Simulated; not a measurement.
Level of theory: DFT, PBEsol, scalar-relativistic, no spin polarisation; plane waves to 420 eV with PAW datasets, Γ-centred 14×14×14 mesh, 0.05 eV Gaussian smearing; PAW files: the program's generated set soft_2.

The calculation on XCd2, where X is one element, gave:

- Space group: I4/mmm (No. 139) at a tolerance of 0.01 Å
- Conventional cell: a = 3.357 Å, b = 3.357 Å, c = 12.883 Å, α = 90.00°, β = 90.00°, γ = 90.00°
- Volume: 24.19 Å³/atom
- Band gap: zero (metallic)
- Density of states at the Fermi level: 0.58 states/(eV·atom)
- f electrons (orthogonalised atomic orbitals): X 0.52
- Formation energy from the elements (0 K, uncorrected): -0.11 eV/atom

Sites: X on 2a, Cd on 4e.

Question: Which element is X?
A. Ac
B. Ra
C. Th
D. Pa

Answer: C. X is Th, so the compound is ThCd2.

This is a trial structure made by placing the elements on a prototype's sites, so it needn't be the stable form.

For elements this heavy, spin–orbit coupling would shift levels and gaps; it isn't included here.

The PBEsol single point behind this (3 atoms in its input) needed 44 s of wall time on 4 threads (processor not recorded). The program was a development build.
